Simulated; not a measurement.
The relaxed structure here is a generated cell of Si2W: the first start was made by placing the elements on the sites of a structure type, and the end was not matched to a known phase here, so it may be hypothetical. Known forms of Si2W include space group No. 139.

A relaxed structure of Si2W. All values below come from r2SCAN (plane waves to 500 eV, PAW, scalar-relativistic).

```xyz
12
Lattice="6.0680 0.0000 0.0000 0.0000 3.3412 0.0000 0.0000 0.0000 8.3551" Properties=species:S:1:pos:R:3 pbc="T T T"
W      4.5544     0.8353     5.6313
W      1.5204     0.8353     6.9014
W      1.5136     2.5059     2.7238
W      4.5476     2.5059     1.4538
Si     3.8439     0.8353     8.0457
Si     0.8099     0.8353     4.4870
Si     2.2241     2.5059     0.3095
Si     5.2581     2.5059     3.8681
Si     3.4500     0.8353     3.1663
Si     0.4160     0.8353     1.0113
Si     2.6180     2.5059     5.1889
Si     5.6520     2.5059     7.3438
```

Question: Determine the symmetry and give the standard cell with its independent sites.

Answer: Space group Pnma (No. 62); a = 6.0680 Å, b = 3.3412 Å, c = 8.3551 Å, α = 90.00°, β = 90.00°, γ = 90.00°

```tsv
atom	site	symmetry	x	y	z
W	4c	.m.	0.2494	0.7500	0.3260
Si	4c	.m.	0.1335	0.2500	0.5370
Si	4c	.m.	0.0686	0.2500	0.1210
```

Question: Give the shortest distances between elements (the closest pairs, up to four, under 3.6 Å).

Answer: Si–Si 2.41 Å; Si–W 2.52 Å; W–W 3.29 Å.

```json
{
  "volume_per_atom": "14.12 Å³",
  "band_gap": "zero (metallic)",
  "Density of states at the Fermi level": "about 0.076 states/eV/atom (0.05 eV Fermi–Dirac broadening, 6×11×5 k-mesh)"
}
```

No spin polarisation in the result.

The run could not lose the symmetry of its start, so the end can be a saddle point.
